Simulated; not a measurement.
AgI (rock salt, space group No. 225) at seven volumes, the unnamed program at the PBEsol level (PAW), scaled uniformly. One row is withheld.

```
V (Å³/atom)  P (GPa)
-----------  -------
24.392             ?
25.196          3.44
26.000          1.56
26.804          0.00
27.608         -1.28
28.413         -2.33
29.217         -3.19
```

Question: Fit the shown pressures and predict the withheld one.

Answer: P = (3/2)B₀(x^(7/2) − x^(5/2))[1 + (3/4)(B′ − 4)(x − 1)] with x = (V₀/V)^(2/3). Least squares on the six rows gives V₀ = 26.805 Å³/atom, B₀ = 46.9 GPa, B′ = 5.49. At V = 24.392, x = 1.0649 and P = 5.73 GPa. The run itself gave 5.73 GPa.

Space group Fm-3m (rock salt). This is a known high-pressure phase of the composition, computed here at zero pressure and temperature. The PBEsol relaxation kept the symmetry of its start; whether a distortion lowers the energy is not shown. No spin polarisation was allowed. Scalar-relativistic: spin–orbit coupling is off unless named, which matters more the heavier the elements.

Potentials: the earlier of the program's two PAW sets. The files were generated under PBE; for other functionals the program regenerates the frozen cores, and for LDA and PBEsol the local potential too.
